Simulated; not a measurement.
SnGe$_{4}$Te$_{4}$Se:
```yaml
crystal:
  lattice:
    - [2.09146, 1.20750, 18.58252]
    - [-2.09146, 1.20750, 18.58252]
    - [0.00000, -2.41501, 18.58252]
  atoms:
    - { symbol: Sn, position: [0.40755, 0.40755, 0.40755] }
    - { symbol: Ge, position: [0.80390, 0.80390, 0.80390] }
    - { symbol: Ge, position: [0.20353, 0.20353, 0.20353] }
    - { symbol: Ge, position: [0.60307, 0.60307, 0.60307] }
    - { symbol: Ge, position: [0.00258, 0.00258, 0.00258] }
    - { symbol: Te, position: [0.49639, 0.49639, 0.49639] }
    - { symbol: Te, position: [0.89604, 0.89604, 0.89604] }
    - { symbol: Te, position: [0.29557, 0.29557, 0.29557] }
    - { symbol: Te, position: [0.69503, 0.69503, 0.69503] }
    - { symbol: Se, position: [0.09984, 0.09984, 0.09984] }
```

Relaxed with r²SCAN+D4. Special points in fractions of this cell's reciprocal vectors: Γ (0.000, 0.000, 0.000); T (0.500, 0.500, 0.500); H2 (0.831, 0.169, 0.500); H0 (0.500, -0.169, 0.169); L (0.500, 0.000, 0.000); S0 (0.335, -0.335, 0.000); S2 (0.665, 0.000, 0.335); F (0.500, 0.000, 0.500).

Q: List the band energies nearest the valence-band maximum at these points for plane-wave PAW r²SCAN+D4.

A: In eV from the valence-band maximum; about four levels below and three above (degenerate sets whole), none deeper than 8.9 eV; points with the same levels are listed once.

```csv
k,below,above
Γ,-1.18 -1.08 -0.35 -0.30,1.18 1.18 1.47 1.47
T,-1.60 -1.60 -0.64 -0.60 -0.23,1.11 1.11 1.57
H2,-2.12 -1.65 -1.52 -1.33,1.33 1.55 1.69
L,-2.26 -2.26 -1.91 -1.86 -0.23,0.58 0.91 1.47
S0,-1.94 -1.80 -1.43 -1.37,1.37 1.44 1.89
F,-2.58 -2.36 -0.97 -0.95,1.13 1.27 1.71 1.71
```

Space group R3m. The first step of the workflow began from a Materials Project structure, measured or hypothetical; the Crystallography Open Database copy checked does not list it. Whether it is the stable phase at ambient conditions was not checked. The cell was relaxed with r²SCAN+D4 under the symmetry of its start; its stability against distortions is not shown here. Scalar-relativistic: spin–orbit coupling is off unless named, which matters more the heavier the elements.

Potentials: the later of the program's two PAW sets.
